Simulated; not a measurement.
Be$_{2}$C (fluorite or antifluorite type, Fm-3m), r²SCAN in a plane-wave PAW code: ε∞ = 6.57, cell volume 20.17 Å³. Infrared-active transverse modes:

```tsv
ω_TO (cm⁻¹)	oscillator strength S_xx (e²/amu)
642.3	1.343
```

Question: Compute the static dielectric constant.

Answer: Each mode adds (4.921e7/V) S/ω²: 7.94. So ε0 = 14.5.

Question: What LO frequency does the Lyddane–Sachs–Teller relation give?

Answer: ω_LO = ω_TO √(ε0/ε∞) = 955 cm⁻¹.

The cell was relaxed with r²SCAN under the symmetry of its start; phonons on a q-mesh show no instability.

Potentials: the later of the program's two PAW sets.
